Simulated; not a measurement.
ScPd3 in space group I4/mmm (No. 139; Pd on 2b, Pd on 4d, Sc on 2a) at seven volumes, PBEsol in a plane-wave PAW code, shape and atoms relaxed at each. One row is withheld.

```csv
V (Å³/atom),P (GPa)
14.128,?
14.593,11.72
15.059,5.35
15.525,0.01
15.991,-4.47
16.456,-8.23
16.922,-11.36
```

### Question
Fit the shown pressures and predict the withheld one.

### Answer
Third-order Birch–Murnaghan: P = (3/2)B₀(x^(7/2) − x^(5/2))[1 + (3/4)(B′ − 4)(x − 1)] with x = (V₀/V)^(2/3). Least squares on the six rows gives V₀ = 15.526 Å³/atom, B₀ = 162.7 GPa, B′ = 4.87. At V = 14.128, x = 1.0649 and P = 19.33 GPa. The run itself gave 19.31 GPa.

The cell is a constructed one: a structure type filled with these elements; neither database checked (COD, Materials Project) lists it. COD files the formula under space group No. 221. Whether it is the stable phase at ambient conditions was not checked. The PBEsol relaxation kept the symmetry of its start; its stability against distortions is not shown here. No spin polarisation was allowed.

Potentials: the earlier of the program's two PAW sets. The files were generated under PBE; for other functionals the program regenerates the frozen cores, and for LDA and PBEsol the local potential too.
